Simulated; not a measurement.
The relaxed structure here is a generated cell of Mn2Si: the first start was made by placing the elements on the sites of a structure type, and the end was not matched to a known phase here, so it may be hypothetical.

A relaxed structure of Mn$_{2}$Si. All values below come from r2SCAN (plane waves to 500 eV, PAW, scalar-relativistic).

```cif
data_Mn6Si3
_chemical_formula_sum 'Mn6 Si3'
_space_group_name_H-M_alt 'P 1'
_space_group_IT_number 1
_cell_length_a 5.07827
_cell_length_b 5.07827
_cell_length_c 6.40466
_cell_angle_alpha 90.000
_cell_angle_beta 90.000
_cell_angle_gamma 120.000
loop_
_space_group_symop_operation_xyz
  'x, y, z'
loop_
_atom_site_label
_atom_site_type_symbol
_atom_site_fract_x
_atom_site_fract_y
_atom_site_fract_z
_atom_site_occupancy
Mn1 Mn 0.00000 0.39768 0.19717 1
Mn2 Mn 0.60232 0.60232 0.19717 1
Mn3 Mn 0.39768 0.00000 0.19717 1
Mn4 Mn 0.60232 0.00000 0.80283 1
Mn5 Mn 0.00000 0.60232 0.80283 1
Mn6 Mn 0.39768 0.39768 0.80283 1
Si1 Si 0.00000 0.00000 0.00000 1
Si2 Si 0.33333 0.66667 0.50000 1
Si3 Si 0.66667 0.33333 0.50000 1
```

Q: Determine the symmetry and give the standard cell with its independent sites.

A: Space group P-31m (No. 162); a = b = 5.0783 Å, c = 6.4047 Å, α = β = 90.00°, γ = 120.00°

```tsv
atom	site	symmetry	x	y	z
Mn	6k	..m	0.6023	0.6023	0.1972
Si	1a	-3.m	0.0000	0.0000	0.0000
Si	2d	3.2	0.3333	0.6667	0.5000
```

Q: Give the shortest distances between elements (the closest pairs, up to four, under 3.6 Å).

A: Mn–Si 2.38 Å; Mn–Mn 2.69 Å; Si–Si 2.93 Å.

The volume per atom is 15.89 Å³ and the density comes out as 4.80 g/cm³. The band gap is zero (metallic) and the density of states at the Fermi level comes out as about 0.49 states/eV/atom (0.05 eV Fermi–Dirac broadening, 11×11×8 k-mesh). The magnetic moment is net 2.36 μB/atom, ferromagnetic.

Spin state reached: ferromagnetic (net 2.36 μB/atom), from parallel starting moments; other spin orders were not run from this start. r2SCAN tends to overstate moments in metals.

The run could not lose the symmetry of its start, so the end can be a saddle point.
